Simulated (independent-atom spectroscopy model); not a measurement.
X-ray reflectivity of Sn / SiC

Simulated: specular X-ray reflectivity by Parratt recursion with Névot-Croce roughness and Henke factors; no beam divergence or background; θ is the grazing angle of incidence, not 2θ. Photon energy 6930.3 eV; layers from the top.

| layer | density (g/cm³) | thickness (nm) | roughness of its top (nm) |
| --- | --- | --- | --- |
| Sn | 6.63 | 3.34 | 0.65 |
| SiC | 3.21 | substrate | 0.34 |

| θ (°) | log₁₀ R |
| --- | --- |
| 0.1 | -0.03 |
| 0.15 | -0.05 |
| 0.2 | -0.07 |
| 0.25 | -0.11 |
| 0.3 | -0.22 |
| 0.35 | -0.77 |
| 0.4 | -1.02 |
| 0.45 | -1.20 |
| 0.5 | -1.36 |
| 0.55 | -1.50 |
| 0.6 | -1.63 |
| 0.65 | -1.75 |
| 0.7 | -1.87 |
| 0.75 | -2.00 |
| 0.8 | -2.12 |
| 0.85 | -2.24 |
| 0.9 | -2.37 |
| 0.95 | -2.50 |
| 1 | -2.63 |
| 1.05 | -2.77 |
| 1.1 | -2.92 |
| 1.15 | -3.07 |
| 1.2 | -3.23 |
| 1.25 | -3.41 |
| 1.3 | -3.60 |
| 1.35 | -3.81 |
| 1.4 | -4.04 |
| 1.45 | -4.31 |
| 1.5 | -4.63 |
| 1.55 | -5.02 |
| 1.6 | -5.45 |
| 1.65 | -5.62 |
| 1.7 | -5.39 |
| 1.75 | -5.16 |
| 1.8 | -4.99 |
| 1.85 | -4.88 |
| 1.9 | -4.80 |
| 1.95 | -4.76 |
| 2 | -4.74 |
| 2.05 | -4.74 |

The reflectivity stays below one half from 0.35° on. Away from its ends the grid shows 1 minimum deeper than 0.02 in log₁₀ R, and log₁₀ R is -4.7 at 2.05°.
